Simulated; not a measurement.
Question: Each is relaxed and computed with plane-wave PAW r²SCAN. Which has by far the widest gap?
(A) Sr3Al2Ge4, C2/m (Pearson symbol mS18)
(B) GePdS3, C2/m (Pearson symbol mS20)
(C) LaGe2Pd2, I4/mmm (La on 2a, Ge on 4e, Pd on 4d)
(D) NiGePd, P4/nmm (Ni on 2a, Ge on 2c, Pd on 2c)

Answer: B, GePdS3, C2/m (Pearson symbol mS20). GePdS3: gap 1.49 eV (indirect); NiGePd: metal; LaGe2Pd2: metal; Sr3Al2Ge4: borderline, classed as a metal, though a 16×16×8 k-mesh alone shows a gap of 0.09 eV. Standing as an ambient phase not checked: GePdS3, C2/m (Pearson symbol mS20); NiGePd, P4/nmm (Ni on 2a, Ge on 2c, Pd on 2c); LaGe2Pd2, I4/mmm (La on 2a, Ge on 4e, Pd on 4d); Sr3Al2Ge4, C2/m (Pearson symbol mS18). Weakly bound layers, chains or molecules computed without a dispersion correction, so cells and soft constants are ill determined: GePdS3, C2/m (Pearson symbol mS20). All cells were relaxed under the symmetry of their starts (and spin orders); stability against distortions was not tested throughout. Rows with no word on spin ran without spin polarisation. Spin–orbit coupling is left out wherever it is not named.

Potentials: the later of the program's two PAW sets.
